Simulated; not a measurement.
Q: CsCaH₃ (cubic perovskite, Pm-3m) is relaxed with the unnamed program at the PBEsol level (PAW). What lattice parameters of the conventional cell result?

A: a = 4.541 Å.

Q: Is it a metal or does it have a gap at this level?

A: A gap of 2.88 eV, direct.

The workflow started from a Materials Project entry (that database holds measured and hypothetical structures alike); the Crystallography Open Database copy checked does not list it. Its standing as an ambient phase is unchecked. The cell was relaxed with PBEsol under the symmetry of its start; whether a distortion lowers the energy is not shown. Scalar-relativistic: spin–orbit coupling is off unless named, which matters more the heavier the elements.

Potentials: the later of the program's two PAW sets.
